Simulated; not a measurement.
Fe2Si (P-3m1) at 2 levels of theory

One geometry, relaxed with PBE; plane waves with PAW potentials, scalar-relativistic. Gaps are the least over mesh and band path; pressure is positive in compression.

```yaml
crystal:
  lattice:
    - [3.92639, 0.00000, 0.00000]
    - [-1.96320, 3.40036, 0.00000]
    - [0.00000, 0.00000, 4.83363]
  atoms:
    - { symbol: Fe, position: [0.00000, 0.00000, 0.00000] }
    - { symbol: Fe, position: [0.00000, 0.00000, 0.50000] }
    - { symbol: Fe, position: [0.33333, 0.66667, 0.82152] }
    - { symbol: Fe, position: [0.66667, 0.33333, 0.17848] }
    - { symbol: Si, position: [0.33333, 0.66667, 0.31949] }
    - { symbol: Si, position: [0.66667, 0.33333, 0.68051] }
```

```json
{"level": "PBE", "cutoff (eV)": "420", "k mesh": "12×12×8", "gap (eV)": "0", "pressure (GPa)": "0.0", "largest moment (μB)": "2.56"}
```

Problem. What comes out on the same cell with r2SCAN?

Solution.
| level | cutoff (eV) | k mesh | gap (eV) | pressure (GPa) | largest moment (μB) |
| --- | --- | --- | --- | --- | --- |
| r2SCAN | 500 | 12×12×8 | 0 | 1.7 | 2.71 |

The state reached may not be the lowest one.

It was relaxed from a cell as deposited in COD.

Run times: 3 of the runs behind this (inputs of 6 atoms) needed 6.7 to 17 min of wall time each, on one thread of Intel Xeon at 2.5 GHz (Skylake/Cascade Lake). For example: PBE cell relaxation, 9.7 min; r2SCAN single point, 17 min. Each time covers all that its run computed. The hosts were shared with other jobs. The program was a development build.
